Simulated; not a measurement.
Input:

CoMo:
```cif
data_Co4Mo4
_chemical_formula_sum 'Co4 Mo4'
_space_group_name_H-M_alt 'Fm-3m'
_space_group_IT_number 225
_space_group_name_Hall '-F 4 2 3'
_cell_length_a 4.79893
_cell_length_b 4.79893
_cell_length_c 4.79893
_cell_angle_alpha 90.000
_cell_angle_beta 90.000
_cell_angle_gamma 90.000
loop_
_atom_site_label
_atom_site_type_symbol
_atom_site_symmetry_multiplicity
_atom_site_Wyckoff_symbol
_atom_site_fract_x
_atom_site_fract_y
_atom_site_fract_z
_atom_site_occupancy
Co1 Co 4 a 0.00000 0.00000 0.00000 1
Mo1 Mo 4 b 0.50000 0.50000 0.50000 1
```
(The calculation used a cell of 2 atoms; values per cell refer to that cell.)

This is the PBEsol-relaxed structure.

All from PBEsol (plane waves, PAW), unless another level is named. Estimate the bulk modulus (Birch–Murnaghan fit).

232 GPa.

Give the highest zone-centre frequency.

140 cm⁻¹.

Predict the elastic constants (relaxed ions, GPa).

C11 = 317, C12 = 190, C44 = -24.7.

The start of the workflow was typed in or built on a structure type; neither database checked (COD, Materials Project) lists it. Its standing as an ambient phase is unchecked. The cell was relaxed with PBEsol under the symmetry of its start. At this level the phase is mechanically unstable. The workflow began spin-polarised and lost its moments. Its formation energy is positive at this level, so it also lies above its elements in energy. As this level gives no gap, shear constants depend on the k-mesh and smearing (Fermi–Dirac, 0.1 eV here). As this level gives no gap, phonon frequencies hold no LO–TO term and depend on the k-mesh and smearing (Fermi–Dirac, 0.1 eV here).

Potentials: the earlier of the program's two PAW sets. The files were generated under PBE; for other functionals the program regenerates the frozen cores, and for LDA and PBEsol the local potential too.
